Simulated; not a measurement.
Here is the system:

BiTeBr:
```
BiTeBr
1.0
    4.29570     0.00000     0.00000
   -2.14785     3.72019     0.00000
    0.00000     0.00000     6.67990
Bi Te Br
1 1 1
Cartesian
  0.00000   0.00000   0.04591
  0.00000   2.48013   1.77675
  2.14785   1.24006   4.85724
```

This is the r²SCAN+D4-relaxed structure.

Problem. All from plane-wave PAW r²SCAN+D4, unless another level is named. Predict the hole effective mass.

Solution. 0.53, 0.63, 6.8 mₑ (principal values).

Problem. What about the electron effective mass?

Solution. 0.16, 0.16, 0.73 mₑ (principal values).

Problem. Predict the formation energy from the elements (no fitted shifts).

Solution. -0.55 eV/atom.

Space group P3m1. The workflow started from a Materials Project entry (that database holds measured and hypothetical structures alike); the Crystallography Open Database copy checked does not list it. With Te and Br taken as one species the cell has the higher symmetry P-3m1, so it may be an ordered model of a mixed-site phase. Whether it is the stable phase at ambient conditions was not checked. The r²SCAN+D4 relaxation kept the symmetry of its start; whether a distortion lowers the energy is not shown. The references are the lowest solids computed at this level, not always the standard phases. Scalar-relativistic: spin–orbit coupling is off unless named, which matters more the heavier the elements.

Potentials: the later of the program's two PAW sets.

Edges and masses are those of Kohn–Sham bands, whose gap is no quasiparticle gap.
